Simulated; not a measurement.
TaGa$_{3}$: reading a single point

```
Ta Ga
1.0
     0.00000    3.83730    0.00000
     3.83730    0.00000    0.00000
     1.91865    1.91865   -4.39936
Ta Ga
1 3
Direct
  0.00000 0.00000 0.00000
  0.75000 0.25000 0.50000
  0.25000 0.75000 0.50000
  0.50000 0.50000 0.00000
```

Single point with PBE, no spin polarisation. Cutoff 420 eV, PAW datasets, 10×10×10 Γ-centred k mesh, gaussian filling (width 0.1415 eV).

Describe some of the short contacts.

Ta–Ga at 2.71 Å: least valence density 0.32 e/Å³ and ELF 0.41 there. Ga–Ga at 2.71 Å: least valence density 0.26 e/Å³ and ELF 0.44 there. Both are smooth PAW fields, read partly inside the augmentation spheres.

Give the Bader charges.

Bader charges in e: Ta +0.61, Ga -0.27 to -0.17. In the mean Ta gives up most and Ga takes most.

Is the cell too large or too small?

The pressure is -1.1 GPa (compression positive), so with the atoms held at these fractions the cell would first shrink.

Is there a gap?

It is a metal, with about 0.69 states/eV a cell as the mean within 0.25 eV of the Fermi level, mostly Ta d (71 %) and Ga p (19 %).

Is it stable against the elements?

-0.16 eV an atom against the elements' usual phases (free molecules for gases, crystals otherwise, with no correction for O₂ or N₂), so it is bound against them; other compounds may still compete. Relaxing would lower it.

Origin: a database entry at a rescaled volume.

Timing: the run behind this (4 atoms in its input) took 42 s (wall time) on one thread (processor not recorded). The program was a development build.
